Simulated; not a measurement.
Input:

HfSO:
```
CELL_PARAMETERS angstrom
      5.68103     0.00000     0.00000
      0.00000     5.68103     0.00000
      0.00000     0.00000     5.68103
ATOMIC_POSITIONS crystal
  Hf 0.67994 0.82006 0.17994
  Hf 0.82006 0.17994 0.67994
  Hf 0.17994 0.67994 0.82006
  Hf 0.32006 0.32006 0.32006
  S  0.91880 0.41880 0.08120
  S  0.58120 0.58120 0.58120
  S  0.41880 0.08120 0.91880
  S  0.08120 0.91880 0.41880
  O  0.40480 0.59520 0.09520
  O  0.09520 0.40480 0.59520
  O  0.90480 0.90480 0.90480
  O  0.59520 0.09520 0.40480
```

This is the r²SCAN-relaxed structure.

Q: All from the unnamed program at the r²SCAN level (PAW), unless another level is named. Give the band gap.

A: 3.29 eV (indirect).

Q: What about the electron effective mass?

A: 0.88, 0.97, 0.97 mₑ (principal values).

Q: Next, the valence-band maximum?

A: at Γ.

Space group P2_13. The first step of the workflow began from a Materials Project structure, measured or hypothetical; the Crystallography Open Database copy checked does not list it. Its standing as an ambient phase is unchecked. The r²SCAN relaxation kept the symmetry of its start; whether a distortion lowers the energy is not shown. The run is not spin-polarised. Scalar-relativistic: spin–orbit coupling is off unless named, which matters more the heavier the elements.

Potentials: the earlier of the program's two PAW sets.
